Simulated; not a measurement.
# Understanding RaH₂ (fluorite structure) from first principles

Method: PBE, scalar-relativistic; no spin polarisation; PAW, 600 eV, 10×10×10 k-mesh, Gaussian smearing of 0.05 eV. The datasets are the program's generated set soft_2.

The structure was built from a prototype; whether the compound forms in it isn't claimed.

The relaxed structure (symmetry read at 0.01 Å). The structure is cubic, space group Fm-3m (No. 225). Conventional cell: a = 6.552 Å, b = 6.552 Å, c = 6.552 Å, α = 90.00°, β = 90.00°, γ = 90.00°. Ra (site symmetry m-3m) has 8 H at 2.84 Å as nearest neighbours. Around H (site symmetry -43m) lie 4 Ra at 2.84 Å. (Neighbours are counted to 15 % beyond the shortest distance.)

Results at this level of theory:

| Quantity | Value |
| --- | --- |
| Volume | 23.44 Å³/atom |
| Band gap | 1.63 eV |
| Smallest direct gap | 1.87 eV |
| Bader charges | Ra 1.45; H -0.72 e |
| Formation energy from the elements (0 K, uncorrected) | -0.38 eV/atom |
| Bulk modulus (Birch–Murnaghan) | 25 GPa |
| Pressure derivative B0′ | 3.7 |
| Shear modulus (Hill) | 15.7 GPa |
| Young's modulus | 39 GPa |
| Poisson's ratio | 0.24 |
| Elastically stable | yes |

Formal charges Ra²⁺, H⁻ balance and leave closed shells on every ion, so a band insulator is expected, and the gap is 1.63 eV.

**Question.** How ionic is it?

**Answer.** Bader charges against formal ones: Ra +1.45 (+2), H −0.72 (−1). The cations give up 72 % of the formal charge; Bader charges stay under formal ones because the anions' density reaches into the cations' basins.

**Question.** How stiff is it, in energy terms?

**Answer.** B0·V0 = 25.2 GPa × 23.43 Å³ = 3.69 eV/atom sets the scale: near the minimum ΔE ≈ ½ B0 V0 x², with x = V/V0 − 1, and a pressure of 0.25 GPa squeezes the volume by about 1 %. At the ends of the curve: x = −5.5 % predicts 5.5 meV/atom and the run gives 6.0; x = +10.1 % predicts 18.6 meV/atom and the run gives 16.0. The lopsidedness is anharmonic: atoms resist being pushed together more than being pulled apart.

**Question.** Which Debye temperature follows from the elastic moduli?

**Answer.** K = 25 GPa and G = 15.7 GPa (Hill). With a density of 5.384 g/cm³ (mean mass 76.0 u, 23.44 Å³/atom), K = 25.19 and G = 15.73 GPa from the unrounded constants, v_l = √((K + 4G/3)/ρ) = 2930 m/s and v_t = √(G/ρ) = 1710 m/s. The mean [(1/v_l³ + 2/v_t³)/3]^(−1/3) is 1900 m/s, and θ_D = (ħ/k_B)(6π²/V)^(1/3) v_m ≈ 200 K, with V the volume an atom.

Semilocal functionals underestimate band gaps, commonly by a third or more. These numbers lack spin–orbit coupling.

Wall-clock times with 3 atoms in the input, where recorded: PBE single point (8 runs), 4.4 to 27 s each; PBE elastic-constant run, 88 s. They ran on 2 threads (processor not recorded). This isn't a like-for-like benchmark. The program was a development build.
